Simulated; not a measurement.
Input for the program (plane-wave DFT, PAW):

```yaml
crystal:
  lattice:
    - [3.9266235736, 0.0, 0.0]
    - [0.0, 3.9266235736, 0.0]
    - [0.0, 0.0, 24.8899353604]
  atoms:
    - { symbol: Pt, position: [0.0, 0.5, 0.3415034984], spin: 0.21 }
    - { symbol: Pt, position: [0.5, 0.0, 0.3415034984], spin: 0.21 }
    - { symbol: Mn, position: [0.0, 0.0, 0.4203832447], spin: 4.27 }
    - { symbol: Pt, position: [0.5, 0.5, 0.4203832447], spin: 0.23 }
    - { symbol: Pt, position: [0.0, 0.5, 0.4993626611], spin: 0.21 }
    - { symbol: Pt, position: [0.5, 0.0, 0.4993626611], spin: 0.21 }
    - { symbol: Mn, position: [0.0, 0.0, 0.57839234], spin: 4.55 }
    - { symbol: Pt, position: [0.5, 0.5, 0.577189984], spin: 0.21 }
    - { symbol: F, position: [0.0, 0.0, 0.657139029], spin: 1.0 }
basis:
  ecutwfc: 420
kpoints:
  mp_grid: { grid: [7, 7, 1] }
hamiltonian:
  xc: pbe
scf:
  occupations: { method: gaussian, width: 0.1 }
output:
  forces: true
  eigenvalues: true
  populations: true
  write_density: true
  write_potential: true
  elf: true
  volumetric_format: npy
magnetization:
  spin_polarized: true
relax:
  adjacent_minimum: "off"
  f_tol: 0.03
  max_steps: 70
  constraints: [{ sites: [0, 1, 2, 3] }]
efield:
  axis: 3
  dipole_correction: true
  ramp_width: 0.04
```

Launched with
```bash
dft run input.yaml --threads 2 --pin off --max-ram 5120MiB --backend cpu --events-out ev --progress --plain --runs-dir out
```

Theory: DFT PBE, scalar-relativistic, plane waves, PAW.

Part of what the program printed, abridged (iterations and final results):

```
SCF iter   1: F=—  HF=-83741.820979 eV  |F-HF|=—  |Δ(HF+E_count)|=         —  Δρ=3.33e-2 (↑2.20e-2 ↓3.33e-2) dr2=1.21e1  dr2_m=8.40e-1  M=9.376 μB ∫|m|=9.529 μB  β_m=1.00  ethr=3.10e-3  p=0.000 e·Å  D=4.99e-7 V/Å  ΔV_dip= 0.00 eV  dr2_dipole=1.63e0  V_vac-E_F(+/−)=5.83/5.83 eV  ⟨swp⟩=8.3  Hψ=8467  notcnv=0  defer=23
Mixer restart at iter 1: flushing history
efield: sawtooth ramp at fractional position 0.9793 (placed from the atoms, in the widest stretch of the axis that holds none; the zero of the levels goes with the place), width 0.0400; the density the first Hamiltonian is built on has a dipole p = 0.000 e·Å; the dipole correction subtracts the counter field D = 4.99e-7 V/Å, which shifts the + side's vacuum level by  0.00 eV against the − side's; the planar-averaged density in the ramp window peaks in size at 1.9e-6 e/Å³
spin=Collinear: LDOS preconditioning applied to the charge; magnetization (m = ρ↑ − ρ↓) channel mixes plain (no charge-response kernel on spin).
SCF iter   2: F=—  HF=-83741.594050 eV  |F-HF|=—  |Δ(HF+E_count)|=   2.27e-1  Δρ=1.29e-2 (↑1.18e-2 ↓1.29e-2) dr2=3.38e0  dr2_m=1.00e-2  M=9.244 μB ∫|m|=9.500 μB  β_m=0.38  ethr=3.10e-3  p=-0.074 e·Å  D=-3.48e-2 V/Å  ΔV_dip=0.87 eV  dr2_dipole=5.46e-1  V_vac-E_F(+/−)=6.42/5.55 eV  ⟨swp⟩=2.0  Hψ=3185  notcnv=0  defer=210
density mixer auto → msr1: a metal under ldos (density of states about μ 1.68 of a free-electron gas's, 90 screened modes)
SCF iter   3: F=—  HF=-83742.425753 eV  |F-HF|=—  |Δ(HF+E_count)|=   8.32e-1  Δρ=7.06e-3 (↑7.06e-3 ↓5.58e-3) dr2=3.58e-1  dr2_m=7.22e-2  M=9.078 μB ∫|m|=9.388 μB  β_m=0.55  ethr=2.33e-3  p=-0.160 e·Å  D=-7.53e-2 V/Å  ΔV_dip=1.87 eV  dr2_dipole=4.37e-2  V_vac-E_F(+/−)=7.35/5.47 eV  ⟨swp⟩=2.3  Hψ=3031  notcnv=0  defer=214
SCF iter   4: F=—  HF=-83742.802310 eV  |F-HF|=—  |Δ(HF+E_count)|=   3.77e-1  Δρ=2.73e-3 (↑2.73e-3 ↓1.88e-3) dr2=5.06e-2  dr2_m=1.22e-2  M=9.018 μB ∫|m|=9.295 μB  β_m=0.62  ethr=2.47e-4  p=-0.230 e·Å  D=-1.09e-1 V/Å  ΔV_dip=2.70 eV  dr2_dipole=3.09e-4  V_vac-E_F(+/−)=8.10/5.40 eV  ⟨swp⟩=2.0  Hψ=3007  notcnv=0  defer=214
SCF iter   5: F=—  HF=-83742.838768 eV  |F-HF|=—  |Δ(HF+E_count)|=         —  Δρ=1.73e-3 (↑1.73e-3 ↓1.19e-3) dr2=1.01e-2  dr2_m=6.83e-3  M=8.912 μB ∫|m|=9.179 μB  β_m=0.62  ethr=3.49e-5  p=-0.249 e·Å  D=-1.17e-1 V/Å  ΔV_dip=2.92 eV  dr2_dipole=5.91e-4  V_vac-E_F(+/−)=8.36/5.44 eV  ⟨swp⟩=2.1  Hψ=3249  notcnv=0  defer=218
SCF iter   6: F=—  HF=-83742.838427 eV  |F-HF|=—  |Δ(HF+E_count)|=   3.41e-4  Δρ=6.24e-4 (↑6.24e-4 ↓4.82e-4) dr2=7.86e-4  dr2_m=9.69e-4  M=8.905 μB ∫|m|=9.168 μB  β_m=0.75  ethr=6.93e-6  p=-0.252 e·Å  D=-1.19e-1 V/Å  ΔV_dip=2.96 eV  dr2_dipole=1.75e-5  V_vac-E_F(+/−)=8.39/5.43 eV  ⟨swp⟩=2.0  Hψ=2686  notcnv=0  defer=218
SCF iter   7: F=—  HF=-83742.838879 eV  |F-HF|=—  |Δ(HF+E_count)|=   4.51e-4  Δρ=1.94e-4 (↑1.94e-4 ↓1.74e-4) dr2=9.00e-4  dr2_m=4.24e-5  M=8.892 μB ∫|m|=9.155 μB  β_m=0.62  ethr=5.42e-7  p=-0.252 e·Å  D=-1.19e-1 V/Å  ΔV_dip=2.95 eV  dr2_dipole=7.20e-6  V_vac-E_F(+/−)=8.38/5.42 eV  ⟨swp⟩=3.1  Hψ=3745  notcnv=0  defer=218
SCF iter   8: F=—  HF=-83742.838679 eV  |F-HF|=—  |Δ(HF+E_count)|=   1.99e-4  Δρ=6.59e-5 (↑6.19e-5 ↓6.59e-5) dr2=2.46e-5  dr2_m=1.27e-5  M=8.888 μB ∫|m|=9.151 μB  β_m=0.73  ethr=5.42e-7  p=-0.252 e·Å  D=-1.19e-1 V/Å  ΔV_dip=2.96 eV  dr2_dipole=5.77e-6  V_vac-E_F(+/−)=8.38/5.42 eV  ⟨swp⟩=2.2  Hψ=2858  notcnv=0  defer=218
SCF iter   9: F=-83742.838668 eV  HF=-83742.838688 eV  |F-HF|=1.96e-5  |Δ(HF+E_count)|=   8.32e-6  Δρ=3.57e-5 (↑3.57e-5 ↓2.17e-5) dr2=2.17e-5  dr2_m=1.34e-6  M=8.886 μB ∫|m|=9.148 μB  ethr=1.55e-8  p=-0.252 e·Å  D=-1.19e-1 V/Å  ΔV_dip=2.96 eV  dr2_dipole=2.54e-6  V_vac-E_F(+/−)=8.38/5.42 eV  ⟨swp⟩=33.4  Hψ=21910  notcnv=0
SCF 1 converged in 9 iterations: F = -83742.838668 eV  dr2 = 2.17e-5
relax step   1: F+E_penalty+E_count = -83742.83866791 eV  Δ(F+E_penalty+E_count) = +0.000e0 eV  max|allowed force component| = 2.773e0 eV/Å  Δτ_max = 0.0000 Å  (9 SCF iters, dr2 threshold 2.25e-5 eV, accepted)
Initial density: handed on by an earlier stage of this run
Starting moments: Σ|m| = 11.1 μB on 9 of 9 sites; this step starts from the density that it was given
Initial wavefunctions: those handed on with the density
SCF iter   1: F=—  HF=-83743.095033 eV  |F-HF|=—  |Δ(HF+E_count)|=         —  Δρ=5.16e-3 (↑5.16e-3 ↓4.10e-3) dr2=9.75e-2  dr2_m=5.79e-2  M=8.658 μB ∫|m|=8.948 μB  β_m=1.00  ethr=6.99e-5  p=-0.252 e·Å  D=-1.19e-1 V/Å  ΔV_dip=2.96 eV  dr2_dipole=3.06e-2  V_vac-E_F(+/−)=8.33/5.37 eV  ⟨swp⟩=2.0  Hψ=6086  notcnv=0  defer=208
efield: sawtooth ramp at fractional position 0.9793 (handed on by an earlier solve), width 0.0400; the density the first Hamiltonian is built on has a dipole p = -0.252 e·Å; the dipole correction subtracts the counter field D = -1.19e-1 V/Å, which shifts the + side's vacuum level by +2.96 eV against the − side's; the planar-averaged density in the ramp window peaks in size at 1.9e-6 e/Å³
spin=Collinear: LDOS preconditioning applied to the charge; magnetization (m = ρ↑ − ρ↓) channel mixes plain (no charge-response kernel on spin).
SCF iter   2: F=—  HF=-83743.095768 eV  |F-HF|=—  |Δ(HF+E_count)|=   7.35e-4  Δρ=1.61e-3 (↑1.49e-3 ↓1.61e-3) dr2=4.07e-2  dr2_m=6.87e-4  M=8.607 μB ∫|m|=8.902 μB  β_m=0.34  ethr=6.73e-5  p=-0.238 e·Å  D=-1.12e-1 V/Å  ΔV_dip=2.79 eV  dr2_dipole=1.24e-2  V_vac-E_F(+/−)=8.17/5.38 eV  ⟨swp⟩=1.8  Hψ=2302  notcnv=0  defer=210
density mixer auto → msr1: a metal under ldos (density of states about μ 1.69 of a free-electron gas's, 90 screened modes)
SCF iter   3: F=—  HF=-83743.085566 eV  |F-HF|=—  |Δ(HF+E_count)|=   1.02e-2  Δρ=1.56e-3 (↑9.07e-4 ↓1.56e-3) dr2=1.00e-2  dr2_m=3.92e-3  M=8.608 μB ∫|m|=8.901 μB  β_m=0.61  ethr=2.80e-5  p=-0.224 e·Å  D=-1.06e-1 V/Å  ΔV_dip=2.63 eV  dr2_dipole=3.14e-3  V_vac-E_F(+/−)=8.01/5.38 eV  ⟨swp⟩=2.0  Hψ=2367  notcnv=0  defer=210
SCF iter   4: F=—  HF=-83743.088768 eV  |F-HF|=—  |Δ(HF+E_count)|=   3.20e-3  Δρ=2.34e-4 (↑2.17e-4 ↓2.34e-4) dr2=1.59e-4  dr2_m=1.26e-4  M=8.647 μB ∫|m|=8.932 μB  β_m=0.69  ethr=6.90e-6  p=-0.212 e·Å  D=-1.00e-1 V/Å  ΔV_dip=2.49 eV  dr2_dipole=6.55e-6  V_vac-E_F(+/−)=7.89/5.39 eV  ⟨swp⟩=2.3  Hψ=3158  notcnv=0  defer=210
SCF iter   5: F=—  HF=-83743.088952 eV  |F-HF|=—  |Δ(HF+E_count)|=   1.83e-4  Δρ=1.67e-4 (↑1.67e-4 ↓1.23e-4) dr2=5.02e-5  dr2_m=6.55e-5  M=8.651 μB ∫|m|=8.935 μB  β_m=0.84  ethr=1.09e-7  p=-0.213 e·Å  D=-1.01e-1 V/Å  ΔV_dip=2.50 eV  dr2_dipole=1.21e-5  V_vac-E_F(+/−)=7.90/5.39 eV  ⟨swp⟩=3.0  Hψ=3536  notcnv=0  defer=210
SCF iter   6: F=—  HF=-83743.089045 eV  |F-HF|=—  |Δ(HF+E_count)|=   9.33e-5  Δρ=3.16e-5 (↑3.16e-5 ↓2.14e-5) dr2=7.99e-6  dr2_m=1.11e-6  M=8.651 μB ∫|m|=8.935 μB  β_m=0.78  ethr=3.46e-8  p=-0.213 e·Å  D=-1.01e-1 V/Å  ΔV_dip=2.50 eV  dr2_dipole=2.65e-9  V_vac-E_F(+/−)=7.90/5.39 eV  ⟨swp⟩=2.5  Hψ=3250  notcnv=0  defer=211
   ...
SCF iter   5: F=—  HF=-83743.187424 eV  |F-HF|=—  |Δ(HF+E_count)|=   2.89e-4  Δρ=1.06e-4 (↑1.06e-4 ↓1.05e-4) dr2=1.52e-4  dr2_m=1.74e-5  M=8.497 μB ∫|m|=8.813 μB  β_m=0.72  ethr=1.78e-7  p=-0.179 e·Å  D=-8.46e-2 V/Å  ΔV_dip=2.11 eV  dr2_dipole=1.59e-6  V_vac-E_F(+/−)=7.48/5.37 eV  ⟨swp⟩=3.0  Hψ=3829  notcnv=0  defer=205
SCF iter   6: F=—  HF=-83743.187435 eV  |F-HF|=—  |Δ(HF+E_count)|=   1.05e-5  Δρ=5.34e-5 (↑4.31e-5 ↓5.34e-5) dr2=1.00e-4  dr2_m=1.03e-6  M=8.496 μB ∫|m|=8.812 μB  β_m=0.65  ethr=1.05e-7  p=-0.179 e·Å  D=-8.44e-2 V/Å  ΔV_dip=2.10 eV  dr2_dipole=2.36e-5  V_vac-E_F(+/−)=7.47/5.37 eV  ⟨swp⟩=2.0  Hψ=2661  notcnv=0  defer=200
SCF iter   7: F=-83743.187367 eV  HF=-83743.187433 eV  |F-HF|=6.54e-5  |Δ(HF+E_count)|=   2.05e-6  Δρ=2.62e-5 (↑2.28e-5 ↓2.62e-5) dr2=5.53e-5  dr2_m=1.92e-7  M=8.497 μB ∫|m|=8.812 μB  ethr=6.90e-8  p=-0.179 e·Å  D=-8.44e-2 V/Å  ΔV_dip=2.10 eV  dr2_dipole=1.29e-5  V_vac-E_F(+/−)=7.47/5.37 eV  ⟨swp⟩=26.9  Hψ=18256  notcnv=0
SCF 4 converged in 7 iterations: F = -83743.187367 eV  dr2 = 5.53e-5
relax step   4: F+E_penalty+E_count = -83743.18736732 eV  Δ(F+E_penalty+E_count) = -5.239e-2 eV  max|allowed force component| = 9.711e-2 eV/Å  Δτ_max = 0.0618 Å  (7 SCF iters, dr2 threshold 1.00e-4 eV, accepted)
SCF iter   1: F=—  HF=-83743.188612 eV  |F-HF|=—  |Δ(HF+E_count)|=         —  Δρ=3.89e-4 (↑3.89e-4 ↓3.14e-4) dr2=5.00e-4  dr2_m=3.10e-4  M=8.489 μB ∫|m|=8.806 μB  β_m=1.00  ethr=1.09e-5  p=-0.179 e·Å  D=-8.44e-2 V/Å  ΔV_dip=2.10 eV  dr2_dipole=1.52e-4  V_vac-E_F(+/−)=7.47/5.37 eV  ⟨swp⟩=2.0  Hψ=3247  notcnv=0  defer=134
efield: sawtooth ramp at fractional position 0.9793 (handed on by an earlier solve), width 0.0400; the density the first Hamiltonian is built on has a dipole p = -0.179 e·Å; the dipole correction subtracts the counter field D = -8.44e-2 V/Å, which shifts the + side's vacuum level by +2.10 eV against the − side's; the planar-averaged density in the ramp window peaks in size at 1.4e-6 e/Å³
spin=Collinear: LDOS preconditioning applied to the charge; magnetization (m = ρ↑ − ρ↓) channel mixes plain (no charge-response kernel on spin).
SCF iter   2: F=—  HF=-83743.187783 eV  |F-HF|=—  |Δ(HF+E_count)|=   8.29e-4  Δρ=1.29e-4 (↑1.24e-4 ↓1.29e-4) dr2=2.28e-4  dr2_m=2.80e-6  M=8.490 μB ∫|m|=8.808 μB  β_m=0.33  ethr=3.45e-7  p=-0.178 e·Å  D=-8.40e-2 V/Å  ΔV_dip=2.09 eV  dr2_dipole=7.43e-5  V_vac-E_F(+/−)=7.46/5.37 eV  ⟨swp⟩=2.2  Hψ=2961  notcnv=0  defer=142
density mixer auto → msr1: a metal under ldos (density of states about μ 1.66 of a free-electron gas's, 90 screened modes)
SCF iter   3: F=—  HF=-83743.187757 eV  |F-HF|=—  |Δ(HF+E_count)|=   2.63e-5  Δρ=1.11e-4 (↑6.70e-5 ↓1.11e-4) dr2=5.87e-5  dr2_m=1.59e-5  M=8.492 μB ∫|m|=8.809 μB  β_m=0.61  ethr=1.57e-7  p=-0.177 e·Å  D=-8.36e-2 V/Å  ΔV_dip=2.08 eV  dr2_dipole=1.95e-5  V_vac-E_F(+/−)=7.45/5.37 eV  ⟨swp⟩=1.8  Hψ=1999  notcnv=0  defer=148
SCF iter   4: F=—  HF=-83743.187784 eV  |F-HF|=—  |Δ(HF+E_count)|=   2.66e-5  Δρ=1.73e-5 (↑1.73e-5 ↓1.38e-5) dr2=2.63e-6  dr2_m=5.24e-7  M=8.492 μB ∫|m|=8.809 μB  β_m=0.77  ethr=4.05e-8  p=-0.177 e·Å  D=-8.34e-2 V/Å  ΔV_dip=2.08 eV  dr2_dipole=4.62e-7  V_vac-E_F(+/−)=7.44/5.37 eV  ⟨swp⟩=2.1  Hψ=3061  notcnv=0  defer=145
SCF iter   5: F=—  HF=-83743.187786 eV  |F-HF|=—  |Δ(HF+E_count)|=   2.59e-6  Δρ=7.16e-6 (↑7.16e-6 ↓6.61e-6) dr2=1.06e-6  dr2_m=6.02e-8  M=8.492 μB ∫|m|=8.809 μB  β_m=0.67  ethr=1.81e-9  p=-0.177 e·Å  D=-8.34e-2 V/Å  ΔV_dip=2.08 eV  dr2_dipole=4.25e-8  V_vac-E_F(+/−)=7.45/5.37 eV  ⟨swp⟩=3.0  Hψ=3333  notcnv=0  defer=144
SCF iter   6: F=—  HF=-83743.187787 eV  |F-HF|=—  |Δ(HF+E_count)|=   1.16e-7  Δρ=3.86e-6 (↑3.86e-6 ↓1.77e-6) dr2=5.85e-8  dr2_m=1.82e-8  M=8.492 μB ∫|m|=8.809 μB  β_m=0.63  ethr=7.32e-10  p=-0.177 e·Å  D=-8.34e-2 V/Å  ΔV_dip=2.08 eV  dr2_dipole=7.80e-9  V_vac-E_F(+/−)=7.45/5.37 eV  ⟨swp⟩=2.3  Hψ=2741  notcnv=0  defer=148
SCF iter   7: F=—  HF=-83743.187787 eV  |F-HF|=—  |Δ(HF+E_count)|=   5.57e-8  Δρ=1.79e-6 (↑1.76e-6 ↓1.79e-6) dr2=1.01e-7  dr2_m=1.03e-9  M=8.492 μB ∫|m|=8.809 μB  β_m=0.67  ethr=4.03e-11  p=-0.177 e·Å  D=-8.34e-2 V/Å  ΔV_dip=2.08 eV  dr2_dipole=2.15e-8  V_vac-E_F(+/−)=7.45/5.37 eV  ⟨swp⟩=2.8  Hψ=3498  notcnv=0  defer=148
SCF iter   8: F=-83743.187787 eV  HF=-83743.187787 eV  |F-HF|=1.16e-8  |Δ(HF+E_count)|=   2.55e-8  Δρ=4.11e-7 (↑2.72e-7 ↓4.11e-7) dr2=2.31e-9  dr2_m=2.04e-10  M=8.492 μB ∫|m|=8.809 μB  ethr=4.03e-11  p=-0.177 e·Å  D=-8.34e-2 V/Å  ΔV_dip=2.08 eV  dr2_dipole=2.98e-10  V_vac-E_F(+/−)=7.45/5.37 eV  ⟨swp⟩=16.4  Hψ=13981  notcnv=0
SCF 5 converged in 8 iterations: F = -83743.187787 eV  dr2 = 2.31e-9
relax step   5: F+E_penalty+E_count = -83743.18778663 eV  Δ(F+E_penalty+E_count) = -4.193e-4 eV  max|allowed force component| = 3.484e-3 eV/Å  Δτ_max = 0.0064 Å  (8 SCF iters, accepted)
WARN: The output density's exchange-correlation potential varies sharply where the density is thin. Do not read a vacuum level from v_tot or v_xc, or from such a field of the output density. On a cell that repeats whose density bears no net charge and no dipole along the vacuum's axis use v_es (v_loc + v_h of the components); under efield.dipole_correction with no amplitude use v_es + v_field, which holds any external_charges[].barrier, or the levels of the report's work_function block, which leave it out; under a non-zero efield.amplitude the vacuum is tilted and has no level; on a cell that repeats and bears such a dipole with no correction it is tilted too, and efield.dipole_correction wi ...
WARN: an SCF from ferrimagnetic starting moments (0.21, 0.21, -4.27, 0.23, 0.21, 0.21, 4.55, 0.21, 1.00 Bohr magnetons, atom by atom) was not made, by what the run has read of turns of its moments that order reads lower: the deck asks for what bars it, or types moments that do (magnetization.spin_polarized, in the input reference, names some of the keys), or the run goes by scf.lower_state_search: light, the default, which as a rule tries one only behind a close that has lost an order of both signs, or on which an open d or half-filled 4f shell of a PAW file has lost a moment that was set nearer to Hund's than to what is left; or, under a Hubbard U, one that names an f shell that the input l ...
SCF converged after 8 iterations
Magnetization: 8.4917 μB (76.7459 up, 68.2541 down)
Absolute magnetization: 8.8168 μB (∫|ρ↑−ρ↓|, with the PAW one-centre terms)
Spin contamination: 0.5028 ħ² per cell (⟨S²⟩ above its minimum at these occupations)
Per-site moments (μB) at R_I (Å): [(0.14182067, 1.14532363), (0.14182067, 1.14532363), (3.87420004, 1.14415040), (0.12097306, 1.14415040), (0.10448274, 1.11881608), (0.10448274, 1.11881608), (2.92232393, 0.72304285), (0.05568297, 1.11881608), (0.10272420, 0.72304285)]
Free energy (F): -83743.187787 eV
Harris-Foulkes:  -83743.187787 eV  (|F-HF|=1.16e-8)
Internal energy: -83743.139823 eV  (E = F + TS)
E sigma→0 (E₀):  -83743.163805 eV
Entropy (-TS):   -0.047964 eV (-5.329 meV/atom)
Fermi energy:    2.404248 eV
Dipole field:    D = -0.083410 V/Å  (p = -0.176895 e·Å, saw-weighted, corrected)
Work function:   Φ+ = 7.4456 eV   Φ− = 5.3695 eV
Levels:          The Fermi level and band energies are counted from a zero that moves with the ramp; work functions are not
--- Per-component energies (eV) ---
  E_band       = -3887.716106
  E_kinetic    = 4626.035058
  E_local      = -240756.603063  (includes V_loc(G=0)·N_el)
  E_nonlocal   = 1768.405594
  E_hartree    = 117543.639447
  E_xc         = -1869.569470
  E_vxc        = -2198.694416  (∫ρ·V_xc dr)
  E_paw        = -59531.294061  (= ΣΔE_a)
  E_vpaw       = -2404.582466  (= ΣTr[D̂ρ^β])
  E_aug_tail   = 0.003225  (compensation charges beyond the density's cutoff)
  E_efield     = 0.007377  (sawtooth field / dipole correction)
  E_vefield    = -9.551589  (∫n·V_field dr)
  E_ewald      = 94476.236070
  E_smearing   = -0.047964  (= −TS)
--- Forces (eV/Å), atoms counted from 1 ---
  atom   1  Pt     0.00000000     0.00000000     0.46732231
  atom   2  Pt     0.00000000     0.00000000     0.46732231
  atom   3  Mn     0.00000000     0.00000000    -0.49895652
  atom   4  Pt     0.00000000     0.00000000    -0.43735744
  atom   5  Pt     0.00000000     0.00000000     0.00169107
  atom   6  Pt     0.00000000     0.00000000     0.00169107
  atom   7  Mn     0.00000000     0.00000000     0.00319641
  atom   8  Pt     0.00000000     0.00000000    -0.00146044
  atom   9  F      0.00000000     0.00000000    -0.00348358
--- Band table (eV; the first three rows and the last of 20) ---
  k-point 0 ↑: bands = ["-96.1055", "-96.0230", "-96.0019", "-95.3167", "-95.2950", "-95.2284", "-78.8181", "-78.6584", "-50.4624", "-50.4043", "-50.4043", "-50.2625", "-50.2625", "-50.2250", "-50.1958", "-50.1286", "-50.1286", "-49.6978", "-49.6978", "-49.5253", "-49.5253", "-49.4796", "-49.4796", "-49.4606", "-49.4205", "-49.3880", "-47.6155", "-47.5110", "-47.5110", "-47.4101", "-47.4101", "-47.3684", "-20.1219", "-6.5440", "-4.8482", "-3.9924", "-3.4498", "-3.3487", "-3.2982", "-3.2083", "-3.1889", "-3.1889", "-2.6892", "-2.5589", "-2.5044", "-2.0942", "-2.0858", "-2.0858", "-1.5285", "-1.5285", "-1.3865", "-0.9504", "-0.5271", "-0.5271", "0.0339", "0.0339", "0.2249", "0.4572", "0.5354", ...
  k-point 1 ↑: bands = ["-96.1054", "-96.0220", "-96.0029", "-95.3157", "-95.2961", "-95.2285", "-78.8181", "-78.6584", "-50.4664", "-50.3961", "-50.3908", "-50.2720", "-50.2607", "-50.2207", "-50.1932", "-50.1389", "-50.1384", "-49.6877", "-49.6872", "-49.5248", "-49.5247", "-49.4911", "-49.4906", "-49.4585", "-49.4222", "-49.3874", "-47.6155", "-47.5118", "-47.5116", "-47.4107", "-47.4106", "-47.3683", "-20.1202", "-6.2973", "-4.6341", "-3.8306", "-3.3089", "-3.2111", "-3.1841", "-3.1081", "-3.0945", "-3.0232", "-2.6509", "-2.4207", "-2.3820", "-2.1115", "-2.0557", "-1.9603", "-1.6074", "-1.5430", "-1.3460", "-0.8717", "-0.5664", "-0.5082", "-0.3419", "-0.0253", "0.0330", "0.3942", "0.4789 ...
  k-point 2 ↑: bands = ["-96.1052", "-96.0191", "-96.0059", "-95.3126", "-95.2991", "-95.2285", "-78.8181", "-78.6584", "-50.4716", "-50.3757", "-50.3607", "-50.2878", "-50.2546", "-50.2155", "-50.1877", "-50.1658", "-50.1643", "-49.6589", "-49.6574", "-49.5238", "-49.5235", "-49.5227", "-49.5212", "-49.4525", "-49.4273", "-49.3861", "-47.6154", "-47.5137", "-47.5129", "-47.4122", "-47.4116", "-47.3681", "-20.1164", "-5.5997", "-4.0549", "-3.4446", "-3.1063", "-2.9162", "-2.8952", "-2.7969", "-2.7152", "-2.5771", "-2.5140", "-2.1857", "-2.0644", "-2.0549", "-2.0010", "-1.7256", "-1.6058", "-1.5560", "-1.3721", "-0.8233", "-0.7343", "-0.5747", "-0.5412", "-0.3725", "-0.1869", "0.1840", "0.272 ...
  k-point 9 ↓: bands = ["-96.0243", "-95.9426", "-95.9416", "-95.2236", "-95.2225", "-95.1876", "-74.8595", "-74.4434", "-50.4493", "-50.2723", "-50.2375", "-50.2364", "-50.2303", "-50.1078", "-50.0985", "-50.0891", "-49.9829", "-49.6309", "-49.6157", "-49.4636", "-49.4636", "-49.3891", "-49.3628", "-49.3575", "-49.3189", "-49.3170", "-43.9429", "-43.5411", "-43.5407", "-43.2705", "-43.2702", "-43.2569", "-19.8903", "-3.8716", "-3.6310", "-3.5814", "-3.4283", "-2.7047", "-2.4998", "-2.4799", "-2.2018", "-2.0070", "-1.4858", "-1.4643", "-1.4345", "-1.4126", "-1.0430", "-1.0429", "-0.8779", "-0.6895", "-0.6688", "-0.4018", "-0.3992", "-0.1543", "0.0186", "0.1658", "0.3188", "0.3337", "0.4331", ...
--- Relaxed structure (5 steps of the walk, 5 accepted, 0 SCFs on fresh bases) ---
  F+E_penalty+E_count = -83743.18778663 eV   max|allowed force component| = 3.484e-3 eV/Å
  atoms:
    - { symbol: Pt, position: [0.0, 0.49999999, 0.3415034984] }
    - { symbol: Pt, position: [0.49999999, 0.0, 0.3415034984] }
    - { symbol: Mn, position: [0.0, 0.0, 0.42038324] }
    - { symbol: Pt, position: [0.49999999, 0.49999999, 0.42038324] }
    - { symbol: Pt, position: [0.0, 0.49999999, 0.49910130] }
    - { symbol: Pt, position: [0.49999999, 0.0, 0.49910130] }
    - { symbol: Mn, position: [0.0, 0.0, 0.58314207] }
    - { symbol: Pt, position: [0.49999999, 0.49999999, 0.57428552] }
    - { symbol: F, position: [0.0, 0.0, 0.65356536] }
--- Löwdin populations: 9 sites ---
  site symbol q [e]    m [muB]
     0     Pt     18.0372     0.1502
     1     Pt     18.0372     0.1502
     2     Mn     14.3430     4.0329
     3     Pt     17.9212     0.1088
     4     Pt     17.9523     0.0947
     5     Pt     17.9523     0.0947
     6     Mn     14.2038     3.6911
     7     Pt     18.0069     0.0446
     8      F      7.4320     0.1386
  spilling = 0.007685 (of n_electrons = 145.000000)
```

The relaxation met its thresholds.

Time: 2.8 min on 2 threads of Intel(R) Xeon(R) Platinum 8488C (Sapphire Rapids), with other jobs on the host, peak memory 1.2 GiB.

The state reached may not be the lowest one. Spin-orbit coupling is left out, which matters for the bands of heavy elements. The program reads another magnetic order as possibly lower. Moments started parallel, and an antiferromagnetic order may lie lower.